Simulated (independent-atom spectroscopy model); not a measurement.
## X-ray reflectivity of Rh / C / InSb / MgF₂ / SiC

Model calculation of the specular X-ray reflectivity by Parratt recursion with Névot-Croce roughness and Henke factors; no beam divergence or background; θ is the grazing angle of incidence, not 2θ. Photon energy 6930.3 eV; layers from the top.

```
layer  density (g/cm³)  thickness (nm)  roughness of its top (nm)
   Rh            11.96            3.55                       0.76
    C             1.96            8.62                       0.93
 InSb             5.74            29.5                       0.16
 MgF₂             3.05            48.4                       0.71
  SiC             3.21       substrate                       0.48
```

(θ (°), log₁₀ R): (0.060, -0.01), (0.070, -0.01), (0.080, -0.02), (0.090, -0.02), (0.100, -0.02), (0.110, -0.02), (0.120, -0.03), (0.130, -0.03), (0.140, -0.03), (0.150, -0.03), (0.160, -0.04), (0.170, -0.04), (0.180, -0.04), (0.190, -0.05), (0.200, -0.05), (0.210, -0.05), (0.220, -0.06), (0.230, -0.06), (0.240, -0.07), (0.250, -0.07), (0.260, -0.08), (0.270, -0.09), (0.280, -0.10), (0.290, -0.11), (0.300, -0.13), (0.310, -0.15), (0.320, -0.19), (0.330, -0.27), (0.340, -0.45), (0.350, -0.84), (0.360, -1.11), (0.370, -0.68), (0.380, -0.47), (0.390, -0.40), (0.400, -0.39), (0.410, -0.39), (0.420, -0.40), (0.430, -0.39), (0.440, -0.38), (0.450, -0.38), (0.460, -0.38), (0.470, -0.41), (0.480, -0.44), (0.490, -0.48), (0.500, -0.52), (0.510, -0.54), (0.520, -0.57), (0.530, -0.58), (0.540, -0.59), (0.550, -0.61), (0.560, -0.64), (0.570, -0.69), (0.580, -0.76), (0.590, -0.82), (0.600, -0.87), (0.610, -0.92), (0.620, -0.96), (0.630, -0.99), (0.640, -1.00), (0.650, -1.02)

The reflectivity stays below one half from 0.34° on. Away from its ends the grid shows 1 minimum deeper than 0.02 in log₁₀ R, and log₁₀ R is -1.0 at 0.65°.
